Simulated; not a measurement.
AgW (CsCl type, space group No. 221) at seven volumes, plane-wave PAW PBEsol, scaled uniformly. One row is withheld.

```tsv
V (Å³/atom)	P (GPa)
14.580	26.64
15.060	?
15.541	7.38
16.021	0.00
16.502	-6.19
16.983	-11.38
17.463	-15.72
```

**Question.** Fit the shown pressures and predict the withheld one.

**Answer.** P = (3/2)B₀(x^(7/2) − x^(5/2))[1 + (3/4)(B′ − 4)(x − 1)] with x = (V₀/V)^(2/3). Least squares on the six rows gives V₀ = 16.021 Å³/atom, B₀ = 225 GPa, B′ = 4.84. At V = 15.060, x = 1.0421 and P = 16.17 GPa. The run itself gave 16.17 GPa.

Space group Pm-3m (CsCl type). The start of the workflow was typed in or built on a structure type; neither database checked (COD, Materials Project) lists it. Whether it is the stable phase at ambient conditions was not checked. The PBEsol relaxation kept the symmetry of its start. At this level the phase is mechanically unstable. No spin polarisation was allowed. Its formation energy is positive at this level, so the cell may be metastable or incomplete. Scalar-relativistic: spin–orbit coupling is off unless named, which matters more the heavier the elements.

Potentials: the earlier of the program's two PAW sets. The files were generated under PBE; for other functionals the program regenerates the frozen cores, and for LDA and PBEsol the local potential too.
